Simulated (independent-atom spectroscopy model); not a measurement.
Model calculation of the angle-resolved photoelectron peak ratio of a uniform film on a substrate, with effective attenuation lengths from TPP-2M inelastic mean free paths (nominal band gaps) corrected for elastic scattering by the single-scattering albedo, Dirac-Hartree-Slater cross sections, magic-angle geometry in the dipole approximation. Angles are from the surface normal. Film C (2.04 g/cm³) on GaN (6.15 g/cm³), photon energy 1486.7 eV, peaks C 1s (film) and Ga 2p3/2 (substrate).

Attenuation lengths: 2.89 nm for the film peak in the film, 1.10 nm for the substrate peak in the film and 0.707 nm in the substrate.

Task: The model is R = R∞·[1 − exp(−d/(L_f cos θ))]/exp(−d/(L_s cos θ)), with L_f and L_s the lengths of the film and substrate peaks in the film, and R∞ = 0.4400 the ratio of the two bulk signals. How thick is the film?

| emission angle (°) | film/substrate ratio |
| --- | --- |
| 0 | 0.521 |
| 10 | 0.537 |
| 20 | 0.590 |
| 30 | 0.699 |
| 40 | 0.917 |
| 45 | 1.10 |
| 50 | 1.40 |
| 55 | 1.88 |

Result: d = 1.3 nm. At normal emission 1 − exp(−d/L_f) = 0.362 and exp(−d/L_s) = 0.306, which gives R ≈ 0.521.
